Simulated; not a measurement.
Monolayer CrGe$_{2}$N$_{4}$ (MA2Z4 (prismatic core, outer Z over the empty site)-type, P-6m2 in the vacuum cell, 7 atoms) under equal strain ε along x and y, atoms relaxed, PBE in a plane-wave PAW code. Strained cells keep size and symmetry, so buckling is not allowed; words on stability below refer to the unstrained layer.

```json
[
 {"ε (%)": "-4", "tension xx (N/m)": "-25.06"},
 {"ε (%)": "-2", "tension xx (N/m)": "?"},
 {"ε (%)": "0", "tension xx (N/m)": "-0.01"},
 {"ε (%)": "2", "tension xx (N/m)": "9.90"},
 {"ε (%)": "4", "tension xx (N/m)": "18.20"}
]
```

Task: Fit the shown tensions and predict the withheld one.

Result: A parabola gives σ = -0.03 + 540.6ε + (-2126)ε² N/m, whose slope estimates C11 + C12. At ε = -0.02 that is -11.69 N/m. The run itself gave -11.64 N/m.

The layer was typed in or built on a layer type; whether it exists free-standing was not checked. The cell was relaxed with PBE under the symmetry of its start; whether a distortion lowers the energy is not shown. The workflow began spin-polarised and lost its moments. The cell computed holds one magnetic atom, so no antiferromagnetic order was within reach.

Potentials: the later of the program's two PAW sets.
